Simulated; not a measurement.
SiGe (wurtzite, P6_3mc) at seven volumes, plane-wave PAW HSE06, shape and atoms relaxed at each. One row is withheld.

```json
[
 {"V (Å³/atom)": "19.445", "P (GPa)": "?"},
 {"V (Å³/atom)": "20.086", "P (GPa)": "6.06"},
 {"V (Å³/atom)": "20.727", "P (GPa)": "2.79"},
 {"V (Å³/atom)": "21.368", "P (GPa)": "0.00"},
 {"V (Å³/atom)": "22.009", "P (GPa)": "-2.37"},
 {"V (Å³/atom)": "22.650", "P (GPa)": "-4.38"},
 {"V (Å³/atom)": "23.291", "P (GPa)": "-6.08"}
]
```

Problem. Fit the shown pressures and predict the withheld one.

Solution. Third-order Birch–Murnaghan: P = (3/2)B₀(x^(7/2) − x^(5/2))[1 + (3/4)(B′ − 4)(x − 1)] with x = (V₀/V)^(2/3). Least squares on the six rows gives V₀ = 21.368 Å³/atom, B₀ = 85.43 GPa, B′ = 4.44. At V = 19.445, x = 1.0649 and P = 9.94 GPa. The run itself gave 9.89 GPa.

The first step of the workflow began from a Materials Project structure, measured or hypothetical; the Crystallography Open Database copy checked does not list it. Whether it is the stable phase at ambient conditions was not checked. The HSE06 relaxation kept the symmetry of its start; its stability against distortions is not shown here.

Potentials: the earlier of the program's two PAW sets. The files were generated under PBE; for other functionals the program regenerates the frozen cores, and for LDA and PBEsol the local potential too.
